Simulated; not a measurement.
A generated cell, in the space group of a known form (sites not compared), of GaN: P6₃mc (No. 186), hP4, wurtzite type; a = 3.1826 Å, b = 3.1826 Å, c = 5.1852 Å, α = 90.00°, β = 90.00°, γ = 120.00°; Ga 2b (0.667, 0.333, 0.499); N 2b (0.333, 0.667, 0.376). These are PBEsol (plane waves to 420 eV, PAW, scalar-relativistic) values and carry that method's errors. Element references, the lowest calculated here: Ga (Cmce), N (Pa-3); gases are represented by their molecular solids.

Total energies (eV/atom, σ → 0; comparable only within this code, potentials and settings):

| phase | E (eV/atom) |
|---|---|
| GaN (P6₃mc) | -2061.424 |
| Ga (Cmce) | -3743.203 |
| N (Pa-3) | -378.482 |

Question: What is the formation energy of this P6₃mc form of GaN from the elements?

Answer: E_f = -2061.424 − [1 × (-3743.203) + 1 × (-378.482)] / 2 = -0.58 eV/atom (-1.2 eV per formula unit).

A lower structure of this composition may exist. A known form of GaN has the same space group; whether the sites agree was not checked.

Static energies, no anion corrections, no zero-point energy. Values are rounded to 0.01 eV/atom. Not shown to be the ambient phase of their composition (a lower form may be missing, and a cell relaxed within its start's symmetry can be a saddle point): GaN (P6₃mc). The compounds carry no spin polarisation.
